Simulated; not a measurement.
CdS (wurtzite, P6_3mc) at seven volumes, plane-wave PAW LDA, symmetry held. Shape and atoms moved from their equilibrium proportions only at the smallest volume; the other cells keep the equilibrium c/a and fractional coordinates. One row is withheld.

```
V (Å³/atom)  P (GPa)  gap on the k-mesh (eV)
-----------  -------  ----------------------
21.707          7.92                    1.22
22.422          4.83                    1.16
23.138          2.21                    1.09
23.854          0.00                    1.03
24.569         -1.87                    0.96
25.285             ?                       ?
26.001         -4.79                    0.83
```

### Question
Fit the shown pressures and predict the withheld one.

### Answer
Third-order Birch–Murnaghan: P = (3/2)B₀(x^(7/2) − x^(5/2))[1 + (3/4)(B′ − 4)(x − 1)] with x = (V₀/V)^(2/3). Least squares on the six rows gives V₀ = 23.854 Å³/atom, B₀ = 67.66 GPa, B′ = 4.57. At V = 25.285, x = 0.9619 and P = -3.45 GPa. The run itself gave -3.45 GPa.

### Question
Do the same for the gap.

### Answer
A parabola in y = ln(V/V₀) gives E_g = 1.03 + (-2.2)y + (-1)y² eV; at y = 0.0583 that is 0.90 eV. The run gave 0.89 eV.

Symmetry was held in the LDA relaxation. Spin–orbit coupling is left out wherever it is not named.

Potentials: the earlier of the program's two PAW sets. The files were generated under PBE; for other functionals the program regenerates the frozen cores, and for LDA and PBEsol the local potential too.
